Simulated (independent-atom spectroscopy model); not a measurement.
# Electron backscattering and penetration of Li₄Ti₂Co₃Ni₃O₁₆

Material: Li₄Ti₂Co₃Ni₃O₁₆, density 4.463 g/cm³ (from a DFT-relaxed cell). Monte Carlo simulation with 6000 electron tracks, free-atom Dirac elastic cross sections and the Joy-Luo stopping power; no straggling, secondaries or channelling.

Input settings:

```yaml
task: "sem"
elements: ["Li", "Ti", "Co", "Ni", "O"]
counts: [4, 2, 3, 3, 16]
density: 4.463   # g/cm^3
beam_energy: [15, 30, 50]   # keV
tilt: 70   # deg
```

Beam tilt 70° from the normal.

```csv
beam (keV),backscatter coefficient,mean exit energy / beam energy,depth holding 99 % of tracks (nm),median deposition depth (nm),radius holding 90 % of exits (nm)
15,0.51,0.78,1000,260,720
30,0.52,0.79,3400,850,2300
50,0.52,0.79,8100,2100,5500
```

Run: 1.5 s of CPU time on 1 thread of Intel(R) Xeon(R) Processor @ 2.60GHz (shared host), peak memory 0.87 GiB.
